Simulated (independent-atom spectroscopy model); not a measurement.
# X-ray reflectivity of ZnSe / GaN

Calculated: specular X-ray reflectivity by Parratt recursion with Névot-Croce roughness and Henke factors; no beam divergence or background; θ is the grazing angle of incidence, not 2θ. Photon energy 8047.8 eV; layers from the top.

| layer | density (g/cm³) | thickness (nm) | roughness of its top (nm) |
| --- | --- | --- | --- |
| ZnSe | 5.04 | 13.2 | 0.21 |
| GaN | 6.15 | substrate | 0.64 |

(θ (°), log₁₀ R): (0.100, -0.01), (0.150, -0.02), (0.200, -0.02), (0.250, -0.04), (0.300, -0.08), (0.350, -2.20), (0.400, -1.23), (0.450, -1.42), (0.500, -1.80), (0.550, -2.29), (0.600, -2.53), (0.650, -2.46), (0.700, -2.44), (0.750, -2.56), (0.800, -2.81), (0.850, -3.11), (0.900, -3.27), (0.950, -3.22), (1.000, -3.18), (1.050, -3.23), (1.100, -3.39), (1.150, -3.61), (1.200, -3.78), (1.250, -3.79), (1.300, -3.75), (1.350, -3.75), (1.400, -3.84), (1.450, -3.99), (1.500, -4.14), (1.550, -4.22), (1.600, -4.21), (1.650, -4.20), (1.700, -4.23), (1.750, -4.33), (1.800, -4.45), (1.850, -4.54), (1.900, -4.58), (1.950, -4.58), (2.000, -4.59), (2.050, -4.64), (2.100, -4.73), (2.150, -4.82), (2.200, -4.88), (2.250, -4.90), (2.300, -4.92), (2.350, -4.95), (2.400, -5.01), (2.450, -5.07), (2.500, -5.14), (2.550, -5.18)

The reflectivity stays below one half from 0.35° on. Away from its ends the grid shows 5 minima deeper than 0.02 in log₁₀ R, and log₁₀ R is -5.2 at 2.55°.
